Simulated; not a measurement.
ZrO$_{2}$:
```
ZrO2
1.0
    5.25661     0.00000     0.00000
    0.00000     5.05004     0.00000
    0.00000     0.00000     5.07030
Zr O
4 8
Direct
  0.96865   0.73278   0.75268
  0.03135   0.26722   0.25268
  0.46865   0.26722   0.75268
  0.53135   0.73278   0.25268
  0.63284   0.92996   0.89133
  0.36716   0.07004   0.39133
  0.13284   0.07004   0.89133
  0.86716   0.92996   0.39133
  0.76795   0.46181   0.99999
  0.23205   0.53819   0.49999
  0.26795   0.53819   0.99999
  0.73205   0.46181   0.49999
```

Relaxed with PBEsol. Independent-particle spectrum: no excitons, no local fields, no scissors shift; 0.1 eV broadening; ε₁ of the summed bands alone.

Tabulate the dielectric function from DFT-PBEsol with PAW potentials.



```csv
E (eV),ε₁ xx,ε₂ xx,ε₁ yy,ε₂ yy,ε₁ zz,ε₂ zz
0.0,5.35,0.00,5.70,0.00,5.36,0.00
0.5,5.37,0.00,5.73,0.00,5.38,0.00
1.0,5.43,0.00,5.80,0.00,5.44,0.00
1.5,5.53,0.00,5.92,0.00,5.55,0.00
2.0,5.70,0.00,6.11,0.00,5.71,0.00
2.5,5.93,0.00,6.39,0.00,5.95,0.00
3.0,6.28,0.00,6.81,0.00,6.29,0.00
3.5,6.82,0.00,7.47,0.00,6.82,0.00
4.0,7.85,0.01,8.86,0.02,7.79,0.01
4.5,10.20,1.72,10.56,1.69,10.16,1.47
5.0,7.65,4.77,8.92,7.18,8.54,4.11
5.5,8.07,4.78,8.94,5.30,9.08,4.47
6.0,6.21,6.91,7.01,7.79,6.88,7.67
6.5,6.41,6.52,6.02,8.79,6.29,6.94
7.0,4.90,6.25,3.23,8.93,3.72,7.78
7.5,4.74,6.45,2.16,7.27,3.34,7.45
8.0,5.27,7.98,3.20,7.74,3.79,7.43
8.5,0.99,10.20,0.80,7.27,3.38,7.61
9.0,0.18,8.19,0.63,7.95,0.93,9.47
9.5,-1.43,7.52,-1.45,7.09,-1.95,8.78
10.0,-2.77,5.68,-2.62,5.32,-2.79,5.62
10.5,-2.31,4.24,-2.38,4.37,-3.37,4.83
11.0,-2.35,3.30,-2.17,3.32,-2.90,2.94
11.5,-2.12,2.33,-2.00,2.43,-2.35,1.94
12.0,-1.62,1.68,-1.88,1.88,-1.73,1.50
```

From ε at 4.2 eV (xx: 8.65 + 0.19i), find n, k, the normal reflectivity and the absorption coefficient.

n = 2.94, k = 0.032, R = 24 %, α = 2kE/ħc = 14000 cm⁻¹.

With all bands, ε∞ without local fields is 5.58 (xx), 5.93 (yy), 5.60 (zz). DFPT, with local fields, gives 5.42 (xx), 5.73 (yy), 5.43 (zz).

Space group Pca2_1. The PBEsol relaxation kept the symmetry of its start. The run is not spin-polarised. Scalar-relativistic: spin–orbit coupling is off unless named, which matters more the heavier the elements.

Potentials: the later of the program's two PAW sets.
